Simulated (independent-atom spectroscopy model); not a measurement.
## Electron backscattering and penetration of Ag₈GeSe₆

Material: Ag₈GeSe₆, density 6.964 g/cm³ (from a DFT-relaxed cell). Monte Carlo simulation with 6000 electron tracks, free-atom Dirac elastic cross sections and the Joy-Luo stopping power; no straggling, secondaries or channelling.

Input settings:

```yaml
task: "sem"
elements: ["Ag", "Ge", "Se"]
counts: [8, 1, 6]
density: 6.964   # g/cm^3
beam_energy: [2, 5, 7]   # keV
tilt: 45   # deg
```

Beam tilt 45° from the normal.

| beam (keV) | backscatter coefficient | mean exit energy / beam energy | depth holding 99 % of tracks (nm) | median deposition depth (nm) | radius holding 90 % of exits (nm) |
| --- | --- | --- | --- | --- | --- |
| 2 | 0.45 | 0.72 | 39 | 9.5 | 21 |
| 5 | 0.46 | 0.75 | 140 | 37 | 82 |
| 7 | 0.47 | 0.75 | 240 | 64 | 140 |

Run: 0.40 s of CPU time on 1 thread of Intel(R) Xeon(R) Processor @ 2.60GHz (shared host), peak memory 0.87 GiB.
